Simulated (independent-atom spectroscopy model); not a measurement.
Calculated: specular X-ray reflectivity by Parratt recursion with Névot-Croce roughness and Henke factors; no beam divergence or background; θ is the grazing angle of incidence, not 2θ. Photon energy 8047.8 eV (λ = 1.5406 Å).

Question: A film of B₄C lies on GaN (density 6.15 g/cm³, roughness 0.23 nm). What thickness, density and surface roughness give this curve?

(θ (°), log₁₀ R): (0.100, 0.00), (0.150, -0.01), (0.200, -0.01), (0.250, -0.01), (0.300, -0.03), (0.350, -0.57), (0.400, -1.30), (0.450, -1.80), (0.500, -2.25), (0.550, -2.68), (0.600, -3.08), (0.650, -3.34), (0.700, -3.39), (0.750, -3.34), (0.800, -3.27), (0.850, -3.22), (0.900, -3.20), (0.950, -3.20), (1.000, -3.22), (1.050, -3.25), (1.100, -3.30), (1.150, -3.35), (1.200, -3.42), (1.250, -3.50), (1.300, -3.60), (1.350, -3.70), (1.400, -3.82), (1.450, -3.96), (1.500, -4.12), (1.550, -4.30), (1.600, -4.51), (1.650, -4.77), (1.700, -5.09), (1.750, -5.48), (1.800, -5.79), (1.850, -5.67), (1.900, -5.38), (1.950, -5.16), (2.000, -5.00), (2.050, -4.88), (2.100, -4.81), (2.150, -4.76), (2.200, -4.73), (2.250, -4.72), (2.300, -4.73), (2.350, -4.76), (2.400, -4.79), (2.450, -4.85), (2.500, -4.91), (2.550, -5.00), (2.600, -5.10), (2.650, -5.22), (2.700, -5.36), (2.750, -5.54), (2.800, -5.76), (2.850, -6.04), (2.900, -6.44), (2.950, -7.10), (3.000, -7.76), (3.050, -6.89)

Answer: The curve was made with thickness 3.71 nm, density 2.27 g/cm³ and roughness 0.13 nm. In a fit the fringe spacing fixes the thickness, the fringe contrast the density (the film is lighter than the substrate, whose critical angle can dominate), and the decay at high angle the roughness. Three successive clear minima on this grid, from 0.7° to 3°, give λ/(2Δsin θ) ≈ 3.8 nm without a refraction correction.
